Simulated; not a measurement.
¹³⁹La nuclear quadrupole resonance in La₅Ge₃O

Cell: a computed structure from the Materials Project (it need not be an observed phase).

Space group P6_3/mcm (No. 193); a = 8.9821, c = 6.7399 Å, γ = 120.00°.

| site | Wyckoff | site symmetry | x | y | z |
| --- | --- | --- | --- | --- | --- |
| La1 | 6g | m2m | 0.0000 | 0.7709 | 0.2500 |
| La7 | 4d | 3.2 | 0.6667 | 0.3333 | 0.0000 |
| Ge | 6g | m2m | 0.0000 | 0.3978 | 0.2500 |
| O | 2b | -3.m | 0.0000 | 0.0000 | 0.0000 |

One atom of each set is listed.

The numbers come from a DFT calculation (PBE, plane waves and PAW, scalar-relativistic, 420 eV cutoff, Γ-centred 4×4×5 k-points, Fermi–Dirac smearing 0.05 eV).

¹³⁹La: I = 7/2, Q = 206.0 mb (year-2017 value). Static lattice, zero field.

(1) At which frequencies do the ¹³⁹La NQR lines lie?

## Answers

(1) For I = 7/2 and η = 0 the lines are |C_Q|/14 times 1, 2 and 3; η shifts the lowest up most.

```tsv
site	atoms	V_zz (10²¹ V/m²)	C_Q (MHz)	η	line frequencies (MHz)
La1	6	-5.20	-25.9	0.81	3.38, 4.25, 5.16
La7	4	8.01	39.9	0.00	2.85, 5.70, 8.55
```

An axis of threefold or higher order runs through La7, so V_zz lies along it and η is zero.

The run finds no gap above 0.1 eV (a metal, or nearly one), so the gradients can move by 10 % or more with the k-mesh. Without spin–orbit coupling (the program notes it for La) the gradients can shift by some per cent, and by up to a factor of two, as the program warns.

Cost: the run behind this (18 atoms in its input) took 97 s on 2 threads of Intel Xeon at 2.5 GHz (Skylake/Cascade Lake), with a peak memory of 1.4 GiB. Command: `dft run input.yaml --threads 2 --pin off --max-ram 5120MiB --backend cpu --events-out ev --progress --plain --runs-dir out`. The host was shared with other jobs. The program was a development build.
